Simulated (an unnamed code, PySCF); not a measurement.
Question: Name substances whose values fall in all of these windows: atomisation energy De 54 to 68 kcal/mol (CCSD(T)/CBS(def2-TZVPPD,def2-QZVPPD), the unnamed code); dipole moment 0.47 to 0.66 D (ωB97X/def2-TZVPD, PySCF).

Answer: This is not unique; one that fits is 

```json
[
 {"substance": "HSn (SMILES [SnH], multiplicity 2)", "atomisation energy De": "61.6 kcal/mol", "dipole moment": "0.57 D", "conditions": "geometry B3LYP-D3(BJ)/def2-TZVP (unnamed code). Frozen core, no spin-orbit coupling; gas phase, geometry B3LYP-D3(BJ)/def2-TZVPD"}
]
```

Stability and synthesis are not judged here.
